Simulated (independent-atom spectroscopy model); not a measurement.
Calculated for a thin film: kinematic factor at the mean atomic weight, Rutherford cross section in the laboratory frame with L'Ecuyer screening, area = atoms × cross section. Energy loss, isotope splitting and nuclear resonances are left out, resolution is ideal, and atoms about as light as the ion give no peak. Conditions: 2 MeV ⁷Li ions, scattering angle 170°.

Task: Which composition gives this spectrum?

```csv
energy (keV),relative intensity
309,4.4
1454,97.9
1730,100.0
```

In this model the signal per atom, relative to the largest, is 0.00727 for the peak at 309, 0.245 for the peak at 1454, 1.00 for the peak at 1730.

A. Sr₃Ir₂O₇
B. Sr₅Ir₆O₁₈
C. Sr₄IrO₆
D. Sr₅Ir₃O₁₁

Result: C. Assignments: 309 O, 1454 Sr, 1730 Ir. Intensity over signal per atom gives O 4.4/0.00727 ≈ 600, Sr 97.9/0.245 ≈ 400, Ir 100.0/1.00 ≈ 100, in the ratio 6 : 4 : 1.
